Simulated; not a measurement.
Hypothetical structures of ReS$_{2}$

6 relaxations of ReS2 ended in 5 distinct structures. Calculation: r2SCAN (plane waves to 500 eV, PAW, scalar-relativistic).

```tsv
#	space group	Pearson	type	E − E(lowest) (eV/atom)	V (Å³/atom)	runs ending here	spin order
1	Ibam	oI12	–	0.00	25.66	1	non-magnetic
2	Fmmm	oF24	–	0.29	18.31	1	non-magnetic
3	P3₁21	hP9	AFLOW prototype A2B_hP9_152_c_a (as in SiO2)	0.30	25.98	2	non-magnetic
4	Pnma	oP12	AFLOW prototype A2B_oP12_62_2c_c (C23, as in PbCl2)	0.43	16.12	1	non-magnetic
5	P6₃/mmc	hP6	–	1.12	16.61	1	ferromagnetic
```

All are gapless at this level. Ibam, oI12, non-magnetic is the lowest of the structures calculated here. It is a hypothetical cell with chains of edge-sharing ReS4 tetrahedra, as in SiS2. The known phase of ReS2, a layered triclinic semiconductor, is not among these structures.

```cif
data_Re4S8
_chemical_formula_sum 'S8 Re4'
_space_group_name_H-M_alt 'Ibam'
_space_group_IT_number 72
_space_group_name_Hall '-I 2 2c'
_cell_length_a 5.39076
_cell_length_b 10.20346
_cell_length_c 5.59886
_cell_angle_alpha 90.000
_cell_angle_beta 90.000
_cell_angle_gamma 90.000
loop_
_space_group_symop_operation_xyz
  'x, y, z'
  '-x, -y, -z'
  '-x, -y, z'
  'x, y, -z'
  'x, -y, -z+1/2'
  '-x, y, z+1/2'
  '-x, y, -z+1/2'
  'x, -y, z+1/2'
  'x+1/2, y+1/2, z+1/2'
  '-x+1/2, -y+1/2, -z+1/2'
  '-x+1/2, -y+1/2, z+1/2'
  'x+1/2, y+1/2, -z+1/2'
  'x+1/2, -y+1/2, -z'
  '-x+1/2, y+1/2, z'
  '-x+1/2, y+1/2, -z'
  'x+1/2, -y+1/2, z'
loop_
_atom_site_label
_atom_site_type_symbol
_atom_site_symmetry_multiplicity
_atom_site_Wyckoff_symbol
_atom_site_fract_x
_atom_site_fract_y
_atom_site_fract_z
_atom_site_occupancy
S1 S 8 j 0.22708 0.12079 0.00000 1
Re1 Re 4 a 0.00000 0.00000 0.25000 1
```
(The calculation used a cell of 6 atoms; values per cell refer to that cell.)

 2 generated cells of layers, chains or molecules, poorly bound without dispersion, are left out. Each run could gain symmetry but not lose that of its start, so entries can be saddle points. All of these are generated cells (placed on structure types, drawn at random, substituted or restacked) that were not matched to a known phase here. Each structure is listed in the lowest spin state found for it. Energies are at zero temperature and pressure, without zero-point motion. The runs use different k-meshes, so differences are rounded accordingly. Spin states reached: non-magnetic, ferromagnetic; non-magnetic ones ran without spin or lost their moments; spin orders were not searched systematically. No dispersion correction is included, so spacings between layers, chains or molecules are soft and tend to come out too large.
